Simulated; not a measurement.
Notes on CIBr

```yaml
crystal:
  lattice:
    - [4.06016, 0.00000, 0.00000]
    - [0.00000, 3.62096, 0.00000]
    - [0.00000, 0.00000, 8.67285]
  atoms:
    - { symbol: I, position: [0.00000, 0.50000, 0.11300] }
    - { symbol: I, position: [0.50000, 0.00000, 0.88700] }
    - { symbol: C, position: [0.00000, 0.00000, 0.98000] }
    - { symbol: C, position: [0.50000, 0.50000, 0.02000] }
    - { symbol: Br, position: [0.00000, 0.00000, 0.33600] }
    - { symbol: Br, position: [0.50000, 0.50000, 0.66400] }
```

Level: r2SCAN, no spin polarisation; 500 eV; 8×9×4 Γ-centred mesh; fermi-dirac occupations (width 0.1 eV); the program, fixed geometry.

What does the stress say?

The pressure is 19.6 GPa (compression positive), so with the atoms held at these fractions the cell would first expand; the forces are large, so a full relaxation may end otherwise. The principal stresses 12.4, 22.3, 24.0 GPa differ, so its shape would change too.

Metal or insulator?

It is a metal, with about 1.4 states/eV a cell as the mean within 0.25 eV of the Fermi level, mostly C p (39 %), Br p (32 %) and I p (18 %).

Where is the largest force?

The largest is on Br5 (and as large on other atoms): 3.79 eV/Å, components (0.00, 0.00, 3.79). It makes 137° with the line to a nearest neighbour, I1 at 2.65 Å, pointing away from it.

Is it stable against the elements?

2.00 eV an atom against the elements' usual phases (free molecules for gases, crystals otherwise, with no correction for O₂ or N₂), so at this geometry it isn't bound against them. Relaxing would lower it.

What do density and ELF say about some of the short contacts?

I–C at 2.15 Å: least valence density 0.85 e/Å³ and ELF 0.70 there. Br–I at 2.65 Å: least valence density 0.46 e/Å³ and ELF 0.42 there. Br–C at 3.09 Å: least valence density 0.17 e/Å³ and ELF 0.09 there. Both are smooth PAW fields, read partly inside the augmentation spheres.

Origin: a known structure type with other elements, at an estimated volume, so it need not be a known compound. Caveats: atoms or cell far from equilibrium.

The run behind this (6 atoms in its input) took 2.4 min (wall time) on one thread (processor not recorded). The program was a development build.
